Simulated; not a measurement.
MoSeS:
```
MoSeS
1.0
    3.23822     0.00000     0.00000
   -1.61911     2.80438     0.00000
    0.00000     0.00000    12.83012
Mo Se S
2 2 2
Direct
  0.33333   0.66667   0.00000
  0.66667   0.33333   0.50000
  0.33333   0.66667   0.63090
  0.33333   0.66667   0.36910
  0.66667   0.33333   0.88046
  0.66667   0.33333   0.11954
```

Relaxed with r²SCAN+D4. Special points in fractions of this cell's reciprocal vectors: Γ (0.000, 0.000, 0.000); M (0.500, 0.000, 0.000); K (0.333, 0.333, 0.000); A (0.000, 0.000, 0.500); L (0.500, 0.000, 0.500); H (0.333, 0.333, 0.500).

Question: List the band energies nearest the valence-band maximum at these points for plane-wave PAW r²SCAN+D4.

Answer: In eV from the valence-band maximum; about four levels below and three above (degenerate sets whole), none deeper than 8.9 eV; points with the same levels are listed once.

```csv
k,below,above
Γ,-1.29 -1.29 -1.19 -1.03 0.00,1.94 1.94 2.24 2.24
M,-2.15 -1.49 -0.98 -0.78,1.32 1.82 2.06
K,-2.80 -2.52 -0.94 -0.17,0.65 1.62 2.04
A,-1.29 -1.29 -0.27 -0.23,1.94 1.94 2.24 2.24
L,-2.14 -1.47 -0.99 -0.79,1.32 1.85 2.06
H,-3.00 -2.61 -0.94 -0.18,0.65 1.63 2.44
```

Space group P-6m2. The first step of the workflow began from a Materials Project structure, measured or hypothetical; the Crystallography Open Database copy checked does not list it. With Se and S taken as one species the cell has the higher symmetry P6_3/mmc, so it may be an ordered model of a mixed-site phase. Its standing as an ambient phase is unchecked. The cell was relaxed with r²SCAN+D4 under the symmetry of its start; whether a distortion lowers the energy is not shown. The run is not spin-polarised. Spin–orbit coupling is left out wherever it is not named.

Potentials: the later of the program's two PAW sets.
